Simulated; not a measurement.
Computed properties of SrSnO$_{3}$

SrSnO$_{3}$:
```
CELL_PARAMETERS angstrom
      4.06004     0.00000     0.00000
      0.00000     4.06004     0.00000
      0.00000     0.00000     4.06004
ATOMIC_POSITIONS crystal
  Sr 0.00000 0.00000 0.00000
  Sn 0.50000 0.50000 0.50000
  O  0.00000 0.50000 0.50000
  O  0.50000 0.50000 0.00000
  O  0.50000 0.00000 0.50000
```

Space group Pm-3m (No. 221), cubic perovskite; conventional cell a = b = c = 4.0600 Å, α = β = γ = 90.00°.

Method: DFT-r²SCAN with PAW potentials. Structure relaxed to zero pressure with the same functional. Other levels are named where they apply.

### Cell and energy

- Volume per atom: 13.39 Å³
- Density: 6.31 g/cm³
- Formation energy from the elements (no fitted shifts): -2.42 eV/atom

### Electronic structure

Band gap: 2.20 eV (indirect)
Valence-band maximum: at R
Conduction-band minimum: at Γ
Smallest direct gap on the standard path: 3.03 eV
Electron effective mass: 0.23 mₑ (isotropic)

### Mechanics

- Bulk modulus (Birch–Murnaghan fit) = 1660 kbar
- Pressure derivative B′ = 4.6
- Elastic constants (relaxed ions, GPa) = C11 = 323, C12 = 88.4, C44 = 92.6
- Mechanical stability = stable (all eigenvalues of C positive)
- Hill bulk and shear moduli = 166 and 102 GPa
- Young's modulus = 254 GPa
- Poisson's ratio = 0.25
- Debye temperature from the elastic constants = 559 K

The cell is a constructed one: a structure type filled with these elements; the Crystallography Open Database files this formula in space group No. 221, but the cells were not matched. Its standing as an ambient phase is unchecked. The cell was relaxed with r²SCAN under the symmetry of its start; whether a distortion lowers the energy is not shown. The references are the lowest solids computed at this level, not always the standard phases (solids in place of the gases). Scalar-relativistic: spin–orbit coupling is off unless named, which matters more the heavier the elements.

Potentials: the later of the program's two PAW sets.
